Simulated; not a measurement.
## Data sheet: Ti₂BiN (DFT)

Ti₂BiN:
```yaml
crystal:
  lattice:
    - [3.29902, 0.00000, 0.00000]
    - [-1.64951, 2.85704, 0.00000]
    - [0.00000, 0.00000, 13.05721]
  atoms:
    - { symbol: Ti, position: [0.33333, 0.66667, 0.57339] }
    - { symbol: Ti, position: [0.66667, 0.33333, 0.42661] }
    - { symbol: Ti, position: [0.66667, 0.33333, 0.07339] }
    - { symbol: Ti, position: [0.33333, 0.66667, 0.92661] }
    - { symbol: Bi, position: [0.33333, 0.66667, 0.25000] }
    - { symbol: Bi, position: [0.66667, 0.33333, 0.75000] }
    - { symbol: N, position: [0.00000, 0.00000, 0.00000] }
    - { symbol: N, position: [0.00000, 0.00000, 0.50000] }
```

Space group P6_3/mmc (No. 194); conventional cell a = b = 3.299 Å, c = 13.057 Å, α = β = 90.00°, γ = 120.00°.

Method: r²SCAN in a plane-wave PAW code. Geometry: relaxed at this level of theory. Other levels are named where they apply.

Cell and energy:

| Property | Value |
|---|---|
| Volume per atom | 15.38 Å³ |
| Density | 8.60 g/cm³ |
| Formation energy from the elements (no fitted shifts) | -0.97 eV/atom |

Electronic structure:

| Property | Value |
|---|---|
| Electronic character | metallic (no gap) |
| Density of states at the Fermi level | 0.44 states/eV per atom (mean over ±0.08 eV) |
| Gap with spin–orbit coupling | none (metallic) |

Magnetism:

| Quantity | Value |
|---|---|
| Magnetic order | non-magnetic (starting moments vanished) |

Mechanics:

| Item | Result |
|---|---|
| Bulk modulus (Birch–Murnaghan fit) | 130 GPa |
| Pressure derivative B′ | 5.6 |
| Elastic constants (relaxed ions, GPa) | C11 = 228, C12 = 145, C13 = 69.2, C33 = 200, C44 = 61.8 |
| Mechanical stability | stable (all eigenvalues of C positive) |
| Hill bulk and shear moduli | 134 and 55.8 GPa |
| Young's modulus | 147 GPa |
| Poisson's ratio | 0.32 |
| Debye temperature from the elastic constants | 341 K |

Charges:

| Property | Result |
|---|---|
| Bader charges | Ti +1.39, Bi -0.83, N -1.96 e |

The start of the workflow was typed in or built on a structure type; neither database checked (COD, Materials Project) lists it. Whether it is the stable phase at ambient conditions was not checked. Symmetry was held in the r²SCAN relaxation; whether a distortion lowers the energy is not shown. The workflow began spin-polarised and lost its moments. As this level gives no gap, shear constants depend on the k-mesh and smearing (Fermi–Dirac, 0.1 eV here). The references are the lowest solids computed at this level, not always the standard phases (solids in place of the gases). Scalar-relativistic: spin–orbit coupling is off unless named, which matters more the heavier the elements.

Potentials: the later of the program's two PAW sets.
